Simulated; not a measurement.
From formation energies to a reaction energy: KSr3Mg

Method: DFT PBE, scalar-relativistic, plane waves, PAW. Settings: cutoff 420 eV, Γ-centred meshes spaced at most about 0.3 Å⁻¹, and about 0.25 Å⁻¹ or finer for metals (2π included), Gaussian smearing. No spin polarisation.

The zero of energy is the elements' standard structures at the same level; no fitted shifts are applied.

All energies are static (0 K, no zero-point motion).

A trial structure of KSr3Mg (reached from: random cell; relaxed: space group P6/mmm (No. 191), a = 7.836 Å, c = 6.844 Å) has a formation energy of 0.408 eV/atom. At its composition the lowest mixture among the elements and 9 reference phases computed alike (known compounds that weren't computed, and may change it: Sr9Mg38, SrMg4) consists of these:

```
           phase   source  ΔE_f (eV/atom)
       K (solid)  element          -0.001
      Sr (solid)  element           0.000
SrMg2 (P6_3/mmc)      COD          -0.108
```

The lowest database cell of K (-0.001) lies slightly below the reference, hence the non-zero entry.

Problem. Write the balanced decomposition and find its energy per atom, per formula unit and per mole of formula units.

Solution. Balancing K, Sr and Mg gives 2 KSr3Mg → 2 K + 5 Sr + SrMg2. The left side holds 10 atoms, and the products take 2/10 (K), 5/10 (Sr) and 3/10 (SrMg2) of them. The mixture therefore lies at 2/10 × (-0.001) + 5/10 × (0.000) + 3/10 × (-0.108) = -0.033 eV/atom. The reaction energy is -0.033 − (0.408) = -0.441 eV/atom. Times 5 atoms that is -2.205 eV per KSr3Mg, and times 96.485 it is -213 kJ per mole of KSr3Mg. Decomposition is downhill, so the trial structure is unstable against this mixture.
